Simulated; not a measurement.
How far is this LaScF from the hull?

All numbers below come from DFT PBE, scalar-relativistic, plane waves, PAW. All cells share a 420 eV cutoff and Γ-centred k meshes spaced at most about 0.3 Å⁻¹ (about 0.25 or finer for metals, 2π included). No spin polarisation.

Energies over the elements count from the elements' standard structures at the same level (F₂ as a molecule), with no fitted energy shifts.

These are static total energies at zero pressure. In LaScF P4/mmm an odd number of electrons in the primitive cell allows no gap without spin; a larger cell or a magnetic state could open one. A magnetic state wasn't ruled out in cells without spin, among them LaScF P4/mmm.

The competitors are the elements and 3 reference phases of this chemical system (from databases or known types: LaF2, LaF3, ScF3), relaxed at the same level; other known phases may be missing.

The candidate was reached from: random cell.

```cif
data_structure
_symmetry_space_group_name_H-M 'P 1'
_symmetry_Int_Tables_number 1
_cell_length_a 3.3727
_cell_length_b 3.3727
_cell_length_c 5.5663
_cell_angle_alpha 90.000
_cell_angle_beta 90.000
_cell_angle_gamma 90.000
_cell_volume 63.32
loop_
_atom_site_label
_atom_site_type_symbol
_atom_site_fract_x
_atom_site_fract_y
_atom_site_fract_z
_atom_site_occupancy
La1 La 0.00000 0.00000 0.50000 1
Sc1 Sc 0.50000 0.50000 0.00000 1
F1 F 0.00000 0.00000 0.00000 1
```

Question: Into what would it decompose?

Answer: Its formation energy is -1.434 eV/atom. The lowest competing mixture at this composition is this:

| phase | space group | source | share of atoms | ΔE_f (eV/atom) |
| --- | --- | --- | --- | --- |
| La | - | element | 0.2222 | 0.000 |
| Sc | - | element | 0.3333 | 0.000 |
| LaF3 | P-3c1 (No. 165) | Materials Project | 0.4444 | -4.139 |

The mixture lies at -1.839 eV/atom, and the candidate lies 0.41 eV/atom above it. The candidate matches no cell in the subsets of the Crystallography Open Database and the Materials Project at hand. The margin is far too high for a likely synthesis.
